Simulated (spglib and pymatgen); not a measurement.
# TaSe₂ in R-3m

Space group R-3m, hexagonal axes (No. 166); a = b = 3.509 Å, c = 19.937 Å, α = β = 90.00°, γ = 120.00°

```json
[
 {"atom": "Ta", "site": "3a", "symmetry": "-3m", "x": "0.0000", "y": "0.0000", "z": "0.0000"},
 {"atom": "Se", "site": "6c", "symmetry": "3m", "x": "0.0000", "y": "0.0000", "z": "0.2516"}
]
```

Question: Generate every atomic position in the conventional cell.

Answer: 9 atoms, in fractional coordinates:

```
atom       x       y       z
----  ------  ------  ------
Ta    0.0000  0.0000  0.0000
Ta    0.3333  0.6667  0.6667
Ta    0.6667  0.3333  0.3333
Se    0.0000  0.0000  0.2516
Se    0.0000  0.0000  0.7484
Se    0.3333  0.6667  0.4151
Se    0.3333  0.6667  0.9183
Se    0.6667  0.3333  0.0817
Se    0.6667  0.3333  0.5849
```

Structure: Materials Project mp-567724, relaxed with DFT. (spglib and pymatgen; tolerance 0.01 Å.)
